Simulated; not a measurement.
BeSe (wurtzite, space group No. 186) under volume change, PBEsol in a plane-wave PAW code, shape and atoms relaxed at each volume.

```json
[
 {"V (Å³/atom)": "15.357", "E − E(relaxed) (meV/atom)": "39.4", "P (GPa)": "8.97", "gap on the k-mesh (eV)": "2.71"},
 {"V (Å³/atom)": "15.863", "E − E(relaxed) (meV/atom)": "16.6", "P (GPa)": "5.53", "gap on the k-mesh (eV)": "2.85"},
 {"V (Å³/atom)": "16.369", "E − E(relaxed) (meV/atom)": "___", "P (GPa)": "___", "gap on the k-mesh (eV)": "___"},
 {"V (Å³/atom)": "16.875", "E − E(relaxed) (meV/atom)": "0.0", "P (GPa)": "0.00", "gap on the k-mesh (eV)": "3.09"},
 {"V (Å³/atom)": "17.382", "E − E(relaxed) (meV/atom)": "3.6", "P (GPa)": "-2.21", "gap on the k-mesh (eV)": "3.18"},
 {"V (Å³/atom)": "17.888", "E − E(relaxed) (meV/atom)": "___", "P (GPa)": "___", "gap on the k-mesh (eV)": "___"},
 {"V (Å³/atom)": "18.394", "E − E(relaxed) (meV/atom)": "29.4", "P (GPa)": "-5.77", "gap on the k-mesh (eV)": "3.23"}
]
```

Task: What belongs in the gaps?

Result: 
- 16.369, E − E(relaxed) (meV/atom): 3.9
- 16.369, P (GPa): 2.56
- 16.369, gap on the k-mesh (eV): 2.98
- 17.888, E − E(relaxed) (meV/atom): 13.7
- 17.888, P (GPa): -4.12
- 17.888, gap on the k-mesh (eV): 3.22

Task: What does a third-order Birch–Murnaghan fit give for V₀, B₀ and B′?

Result: V₀ = 16.88 Å³/atom, B₀ = 79.2 GPa, B′ = 3.9.

Task: How does the gap respond to pressure, on average between the smallest and the largest volume?

Result: dE_g/d ln V ≈ 2.9 eV, so dE_g/dP = −(dE_g/d ln V)/B₀ ≈ -36 meV/GPa (for the gap sampled on this mesh, with B₀ taken for the whole range). The gap changes faster under compression and levels off under expansion, so this average isn't the slope at equilibrium.

Space group P6_3mc (wurtzite). The start of the workflow was typed in or built on a structure type; neither database checked (COD, Materials Project) lists it. COD files the formula under space group No. 216. Its standing as an ambient phase is unchecked. The PBEsol relaxation kept the symmetry of its start; whether a distortion lowers the energy is not shown. Spin–orbit coupling is left out wherever it is not named.

Potentials: the earlier of the program's two PAW sets. The files were generated under PBE; for other functionals the program regenerates the frozen cores, and for LDA and PBEsol the local potential too.
